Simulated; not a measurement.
Input:

Input:
```yaml
crystal:
  lattice:
    - [3.2426890686, 0.0, 0.0]
    - [-1.6213445343, 2.80825111, 0.0]
    - [0.0, 0.0, 12.9583241192]
  atoms:
    - { symbol: Mo, position: [0.0, 0.0, 0.2626468448] }
    - { symbol: Mo, position: [0.0, 0.0, 0.7373531552] }
    - { symbol: Se, position: [0.6666666667, 0.3333333333, 0.8676167007] }
    - { symbol: Se, position: [0.3333333333, 0.6666666667, 0.1323832993] }
    - { symbol: S, position: [0.3333333333, 0.6666666667, 0.3798410067] }
    - { symbol: S, position: [0.6666666667, 0.3333333333, 0.6201589933] }
kpoints:
  mp_grid: { grid: [10, 10, 3] }
hamiltonian:
  xc: r2scan
  dispersion: d4
  pseudopotentials: { kind: paw }
scf:
  occupations: { method: gaussian, width: 0.01 }
relax:
  f_tol: 0.002
  max_steps: 60
  cell: { stress_tol: 0.015 }
output: { eigenvalues: true }
```

Output (shortened):

```
Pseudopotential: Mo, paw, valence charge 14
Pseudopotential: Se, paw, valence charge 16
Pseudopotential: S, paw, valence charge 6
Functional definition: r2SCAN
Crystal: 6 atoms, lattice volume = 118.002 Å³
Basis set: ecut = 500 eV, 2981 PW (Γ), exchange–correlation on 96×96×384 points (64 copies of the dense FFT grid, shifted against one another)
Bands: 44, of which v1, the nominal top of the filled ones, is band 36 counted from 1 (35 counted from 0)
Symmetry: 12 space group operations
Space group: P-3m1 (ITA 164), of the structure as read, at distance tolerance 4.9e-5 Å
k-points: 36 of 300
SCF iter   1: F=—  HF=-22709.054388 eV  |F-HF|=—  |Δ(HF+E_count)|=         —  Δρ=1.22e-2  dr2=5.40e-1  dr2_τ=8.46e-2  ethr=1.77e-3  ⟨swp⟩=7.0  Hψ=6219  notcnv=0
preconditioner: auto → Resta (q_TF=auto, 2.513 Å⁻¹)
SCF iter   2: F=—  HF=-22709.086299 eV  |F-HF|=—  |Δ(HF+E_count)|=   3.19e-2  Δρ=5.16e-3  dr2=2.75e-2  dr2_τ=1.40e-2  ethr=7.50e-4  ⟨swp⟩=2.6  Hψ=2493  notcnv=0  defer=102
SCF iter   3: F=—  HF=-22709.089017 eV  |F-HF|=—  |Δ(HF+E_count)|=   2.72e-3  Δρ=3.06e-3  dr2=4.41e-3  dr2_τ=3.60e-4  ethr=3.82e-5  ⟨swp⟩=2.8  Hψ=2630  notcnv=0  defer=102
SCF iter   4: F=—  HF=-22709.092948 eV  |F-HF|=—  |Δ(HF+E_count)|=   3.93e-3  Δρ=9.99e-4  dr2=9.31e-4  dr2_τ=1.05e-4  ethr=6.13e-6  ⟨swp⟩=2.5  Hψ=2447  notcnv=0  defer=102
SCF iter   5: F=—  HF=-22709.093284 eV  |F-HF|=—  |Δ(HF+E_count)|=   3.36e-4  Δρ=1.33e-4  dr2=2.54e-5  dr2_τ=2.03e-6  ethr=1.29e-6  ⟨swp⟩=2.1  Hψ=2237  notcnv=0  defer=102
SCF iter   6: F=—  HF=-22709.093292 eV  |F-HF|=—  |Δ(HF+E_count)|=   7.39e-6  Δρ=5.43e-5  dr2=6.08e-6  dr2_τ=2.74e-7  ethr=3.53e-8  ⟨swp⟩=2.0  Hψ=2731  notcnv=0  defer=102
SCF iter   7: F=—  HF=-22709.093291 eV  |F-HF|=—  |Δ(HF+E_count)|=   7.14e-7  Δρ=2.07e-5  dr2=1.01e-6  dr2_τ=3.75e-8  ethr=8.44e-9  ⟨swp⟩=2.0  Hψ=2710  notcnv=0  defer=102
SCF iter   8: F=-22709.093291 eV  HF=-22709.093291 eV  |F-HF|=4.22e-9  |Δ(HF+E_count)|=   3.38e-7  Δρ=6.06e-6  dr2=4.47e-8  dr2_τ=3.74e-9  ethr=1.39e-10  ⟨swp⟩=8.6  Hψ=7440  notcnv=0
SCF 1 converged in 8 iterations: F = -22709.093291 eV  dr2 = 4.47e-8
relax step   1: F+E_penalty+E_count = -22709.09329126 eV  Δ(F+E_penalty+E_count) = +0.000e0 eV  max|allowed force component| = 9.556e-3 eV/Å  Δτ_max = 0.0000 Å  P = -0.027 GPa  Ω = 118.002 Å³  (8 SCF iters, dr2 threshold 1.00e-7 eV, accepted)
Crystal: 6 atoms, lattice volume = 117.943 Å³
iter 1 solved again at ethr=4.84e-8 eV; its pass at ethr=3.10e-3 eV (dr2=3.48e-5 eV) is discarded
SCF iter   1: F=—  HF=-22709.093183 eV  |F-HF|=—  |Δ(HF+E_count)|=         —  Δρ=1.16e-4  dr2=3.38e-5  dr2_τ=2.32e-4  ethr=4.84e-8  ⟨swp⟩=2.7  Hψ=6478  notcnv=0
preconditioner: auto → Resta (q_TF=auto, 2.513 Å⁻¹)
SCF iter   2: F=—  HF=-22709.093313 eV  |F-HF|=—  |Δ(HF+E_count)|=   1.30e-4  Δρ=7.31e-5  dr2=4.36e-6  dr2_τ=2.64e-7  ethr=4.70e-8  ⟨swp⟩=2.0  Hψ=2880  notcnv=0
SCF iter   3: F=—  HF=-22709.093311 eV  |F-HF|=—  |Δ(HF+E_count)|=   1.83e-6  Δρ=2.88e-5  dr2=1.10e-6  dr2_τ=2.02e-7  ethr=6.06e-9  ⟨swp⟩=2.1  Hψ=2035  notcnv=0
SCF iter   4: F=—  HF=-22709.093311 eV  |F-HF|=—  |Δ(HF+E_count)|=   9.16e-8  Δρ=1.38e-5  dr2=2.99e-7  dr2_τ=5.70e-8  ethr=1.53e-9  ⟨swp⟩=2.1  Hψ=2118  notcnv=0
SCF iter   5: F=—  HF=-22709.093311 eV  |F-HF|=—  |Δ(HF+E_count)|=   1.67e-8  Δρ=4.29e-6  dr2=2.47e-8  dr2_τ=7.79e-10  ethr=4.15e-10  ⟨swp⟩=1.9  Hψ=1754  notcnv=0
SCF iter   6: F=-22709.093311 eV  HF=-22709.093311 eV  |F-HF|=1.93e-10  |Δ(HF+E_count)|=   8.95e-9  Δρ=9.37e-7  dr2=1.48e-9  dr2_τ=1.13e-10  ethr=8.30e-12  ⟨swp⟩=5.0  Hψ=5281  notcnv=0
SCF 2 converged in 6 iterations: F = -22709.093311 eV  dr2 = 1.48e-9
relax step   2: F+E_penalty+E_count = -22709.09331110 eV  Δ(F+E_penalty+E_count) = -1.985e-5 eV  max|allowed force component| = 3.028e-3 eV/Å  Δτ_max = 0.0011 Å  P = +0.001 GPa  Ω = 117.943 Å³  energy of the carried Pulay correction = +1.166e-5 eV  (6 SCF …
Crystal: 6 atoms, lattice volume = 117.916 Å³
iter 1 solved again at ethr=2.95e-8 eV; its pass at ethr=3.10e-3 eV (dr2=2.13e-5 eV) is discarded
SCF iter   1: F=—  HF=-22709.093131 eV  |F-HF|=—  |Δ(HF+E_count)|=         —  Δρ=1.53e-4  dr2=2.04e-5  dr2_τ=3.66e-4  ethr=2.95e-8  ⟨swp⟩=2.0  Hψ=6069  notcnv=0
preconditioner: auto → Resta (q_TF=auto, 2.513 Å⁻¹)
SCF iter   2: F=—  HF=-22709.093313 eV  |F-HF|=—  |Δ(HF+E_count)|=   1.81e-4  Δρ=1.05e-4  dr2=8.90e-6  dr2_τ=5.26e-7  ethr=2.83e-8  ⟨swp⟩=2.0  Hψ=2880  notcnv=0
SCF iter   3: F=—  HF=-22709.093316 eV  |F-HF|=—  |Δ(HF+E_count)|=   3.07e-6  Δρ=3.48e-5  dr2=5.78e-6  dr2_τ=3.62e-7  ethr=1.24e-8  ⟨swp⟩=2.6  Hψ=2534  notcnv=0
SCF iter   4: F=—  HF=-22709.093316 eV  |F-HF|=—  |Δ(HF+E_count)|=   1.57e-7  Δρ=9.53e-6  dr2=1.42e-7  dr2_τ=1.70e-8  ethr=8.02e-9  ⟨swp⟩=1.9  Hψ=1687  notcnv=0
SCF iter   5: F=—  HF=-22709.093316 eV  |F-HF|=—  |Δ(HF+E_count)|=   2.80e-8  Δρ=5.28e-6  dr2=6.86e-8  dr2_τ=5.95e-9  ethr=1.97e-10  ⟨swp⟩=2.9  Hψ=2933  notcnv=0
SCF iter   6: F=—  HF=-22709.093316 eV  |F-HF|=—  |Δ(HF+E_count)|=   2.90e-9  Δρ=2.73e-6  dr2=1.07e-8  dr2_τ=5.43e-10  ethr=9.52e-11  ⟨swp⟩=2.3  Hψ=1982  notcnv=0
SCF iter   7: F=—  HF=-22709.093316 eV  |F-HF|=—  |Δ(HF+E_count)|=   2.47e-9  Δρ=6.80e-7  dr2=1.12e-9  dr2_τ=6.77e-11  ethr=1.48e-11  ⟨swp⟩=2.0  Hψ=2232  notcnv=0
SCF iter   8: F=-22709.093316 eV  HF=-22709.093316 eV  |F-HF|=4.07e-10  |Δ(HF+E_count)|=  1.60e-10  Δρ=4.15e-7  dr2=5.53e-10  dr2_τ=1.32e-11  ethr=1.00e-12  ⟨swp⟩=4.0  Hψ=4918  notcnv=0
SCF 3 converged in 8 iterations: F = -22709.093316 eV  dr2 = 5.53e-10
relax step   3: F+E_penalty+E_count = -22709.09331591 eV  Δ(F+E_penalty+E_count) = -4.805e-6 eV  max|allowed force component| = 1.743e-3 eV/Å  Δτ_max = 0.0016 Å  P = +0.006 GPa  Ω = 117.916 Å³  energy of the carried Pulay correction = +1.691e-5 eV  (8 SCF …
Crystal: 6 atoms, lattice volume = 117.916 Å³
iter 1 solved again at ethr=3.70e-8 eV; its pass at ethr=3.10e-3 eV (dr2=2.66e-5 eV) is discarded
SCF iter   1: F=—  HF=-22709.093299 eV  |F-HF|=—  |Δ(HF+E_count)|=         —  Δρ=1.62e-6  dr2=1.46e-9  dr2_τ=2.87e-9  ethr=3.70e-8  ⟨swp⟩=4.0  Hψ=11338  notcnv=0
preconditioner: auto → Resta (q_TF=auto, 2.513 Å⁻¹)
SCF iter   2: F=—  HF=-22709.093299 eV  |F-HF|=—  |Δ(HF+E_count)|=   7.41e-9  Δρ=8.59e-7  dr2=4.20e-10  dr2_τ=1.21e-10  ethr=2.03e-12  ⟨swp⟩=3.5  Hψ=3790  notcnv=0
SCF iter   3: F=—  HF=-22709.093299 eV  |F-HF|=—  |Δ(HF+E_count)|=  7.64e-11  Δρ=4.96e-7  dr2=1.12e-10  dr2_τ=3.43e-11  ethr=1.00e-12  ⟨swp⟩=1.0  Hψ=1584  notcnv=0
SCF iter   4: F=—  HF=-22709.093299 eV  |F-HF|=—  |Δ(HF+E_count)|=  5.82e-11  Δρ=1.37e-7  dr2=5.04e-11  dr2_τ=6.75e-12  ethr=1.00e-12  ⟨swp⟩=1.0  Hψ=1584  notcnv=0
SCF iter   5: F=-22709.093299 eV  HF=-22709.093299 eV  |F-HF|=7.28e-12  |Δ(HF+E_count)|=  7.28e-12  Δρ=5.81e-8  dr2=4.37e-12  dr2_τ=4.53e-13  ethr=1.00e-12  ⟨swp⟩=5.1  Hψ=7044  notcnv=0
SCF 4 converged in 5 iterations: F = -22709.093299 eV  dr2 = 4.37e-12
relax step   4: F+E_penalty+E_count = -22709.09329908 eV  Δ(F+E_penalty+E_count) = +1.683e-5 eV  max|allowed force component| = 1.747e-3 eV/Å  Δτ_max = 0.0000 Å  P = +0.006 GPa  Ω = 117.916 Å³  stress off target by 9.71e-3 GPa  SCF on the basis re-selected at …
basis re-selected at this cell: Δ(F+E_penalty+E_count) = +1.683e-5 eV, ΔP =  0.000 GPa vs the last step
the relaxation is at rest under the 12 symmetry operations that the run kept from its start: a minimum is not shown …
SCF converged after 5 iterations
Stability not checked: this state was not tested for a lower state beside it, because too few of the mixer's solves of this state at the end of the SCF gave a …
Free energy (F): -22709.093299 eV
Harris-Foulkes:  -22709.093299 eV  (|F-HF|=7.28e-12)
Internal energy: -22709.093299 eV  (E = F + TS)
E sigma→0 (E₀):  -22709.093299 eV
Fermi energy:    11.646981 eV
--- Per-component energies (eV) ---
  E_band       = -1082.739753
  E_kinetic    = 1333.808072
  E_local      = -9932.594694  (includes V_loc(G=0)·N_el)
  E_nonlocal   = -849.222856
  E_hartree    = 4556.052708
  E_xc         = -738.642757
  E_vxc        = -914.851402  (∫ρ·V_xc dr)
  E_paw        = -11503.167205  (= ΣΔE_a)
  E_vpaw       = 114.991585  (= ΣTr[D̂ρ^β])
  E_aug_tail   = -0.000394  (compensation charges beyond the density's cutoff)
  E_vtau       = 53.024528  (kinetic-family band-sum trace: ∫τ·v_τ [+ j·A + Jᵃ·Aᵃ] dr)
  E_ewald      = -5570.204004
  E_disp       = -0.930688  (pairwise vdW)
  E_core_change = -4.191481  (= ΣΔE_core)
  E_smearing   =  0.000000  (= −TS)
  E_closure    = 0.000000  (closes the sum)
  Σ components = -22709.093299   (vs F -22709.093299, Δ=0.00e0)
  [band-id]    e_kinetic+e_local+e_nonlocal+2·e_hartree+e_vxc+e_vpaw+e_augmentation_tail+e_vtau = -1082.739744   (vs E_band -1082.739753, Δ=9.55e-6)
--- Forces (eV/Å), atoms counted from 1 ---
  atom   1  Mo     0.00000000     0.00000000    -0.00146010
  atom   2  Mo     0.00000000     0.00000000     0.00146010
  atom   3  Se     0.00000000     0.00000000    -0.00174663
  atom   4  Se     0.00000000     0.00000000     0.00174663
  atom   5  S      0.00000000     0.00000000     0.00075803
  atom   6  S      0.00000000     0.00000000    -0.00075803
  max |Σ_I F_I| component: 4.63e-18 eV/Å
--- Stress (GPa, compression-positive) ---
        0.009708       0.000000       0.000000
        0.000000       0.009708       0.000000
        0.000000       0.000000      -0.002282
  P = ⅓ Tr σ = 0.0057 GPa (0.057 kbar)
--- Band table (eV; the first three rows and the last of 36) ---
  k-point 0: bands = ["-52.3086", "-52.3086", "-37.7576", "-37.7576", "-37.7576", "-37.7576", "-37.7156", "-37.7156", "-37.7155", "-37.7155", "-37.6988", "-37.6986", "-25.7162", "-25.7161", "-25.5210", "-25.5210", "-25.5210", "-25.5210", "-4.5106", "-4.3229", …
  k-point 1: bands = ["-52.3086", "-52.3086", "-37.7576", "-37.7576", "-37.7576", "-37.7576", "-37.7156", "-37.7156", "-37.7155", "-37.7155", "-37.6988", "-37.6986", "-25.7161", "-25.7161", "-25.5210", "-25.5210", "-25.5209", "-25.5209", "-4.4774", "-4.3689", …
  k-point 2: bands = ["-52.3055", "-52.3055", "-37.7576", "-37.7576", "-37.7571", "-37.7570", "-37.7158", "-37.7157", "-37.7157", "-37.7156", "-37.6985", "-37.6983", "-25.7093", "-25.7093", "-25.5533", "-25.5533", "-25.5283", "-25.5283", "-4.3614", "-4.1759", …
  k-point 35: bands = ["-52.2729", "-52.2729", "-37.7550", "-37.7550", "-37.7535", "-37.7535", "-37.7175", "-37.7175", "-37.7168", "-37.7166", "-37.6955", "-37.6955", "-25.7844", "-25.7844", "-25.7095", "-25.7095", "-25.6365", "-25.6365", "-2.2642", …
--- Relaxed structure (3 steps of the walk, 3 accepted, 1 SCFs on fresh bases) ---
  F+E_penalty+E_count = -22709.09329908 eV   max|allowed force component| = 1.747e-3 eV/Å   (the final SCF, on the basis selected at the relaxed cell)
  cell:  # Å, volume = 117.9157 Å³
    - [3.2425734002027182, 0.0, -2.898913099854214e-19]
    - [-1.6212867001013591, 2.8081509382112393, 1.4494565499270895e-19]
    - [-1.158453824788161e-18, 0.0, 12.949749872742037]
  atoms:
    - { symbol: Mo, position: [0.0, 0.0, 0.2626219834280578] }
    - { symbol: Mo, position: [0.0, 0.0, 0.7373780165719424] }
    - { symbol: Se, position: [0.6666666666666666, 0.3333333333333333, 0.8677424025974572] }
    - { symbol: Se, position: [0.3333333333333333, 0.6666666666666666, 0.13225759740254298] }
    - { symbol: S, position: [0.3333333333333333, 0.6666666666666666, 0.3798505159914966] }
    - { symbol: S, position: [0.6666666666666666, 0.3333333333333333, 0.6201494840085036] }
```

Cost: around 80 core-seconds (rough) on shared cores.

The first step of the workflow began from a Materials Project structure, measured or hypothetical; the Crystallography Open Database copy checked does not list it. Its standing as an ambient phase is unchecked. The cell was relaxed with r²SCAN+D4 under the symmetry of its start; whether a distortion lowers the energy is not shown. The run is not spin-polarised. Spin–orbit coupling is left out wherever it is not named.

Potentials: the later of the program's two PAW sets.

The program is a plane-wave DFT code.
